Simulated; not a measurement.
Values for one crystal, relaxed and computed with plane-wave PAW PBEsol; other levels are named.

- Volume per atom = 10.90 Å³
- Electronic character = metallic (no gap)
- Hill bulk and shear moduli = 203 and 91.5 GPa
- Young's modulus = 239 GPa
- Formation energy from the elements (no fitted shifts) = -43 kJ/mol-atom
- Debye temperature from the elastic constants = 516 K
- Poisson's ratio = 0.30

Which of these materials gives this?
(A) AlNi3, Cu3Au type
(B) Nb3Ir, Cu3Au type
(C) AlIr, rock salt
(D) Ru3W, Cu3Au type

A, AlNi3, Cu3Au type

Space group Pm-3m (Cu3Au type). Symmetry was held in the PBEsol relaxation. The final state is ferromagnetic, the only order run, not a proven ground state. As this level gives no gap, shear constants depend on the k-mesh and smearing (Fermi–Dirac, 0.1 eV here). The references are the lowest solids computed at this level, not always the standard phases.

Potentials: the earlier of the program's two PAW sets. The files were generated under PBE; for other functionals the program regenerates the frozen cores, and for LDA and PBEsol the local potential too.
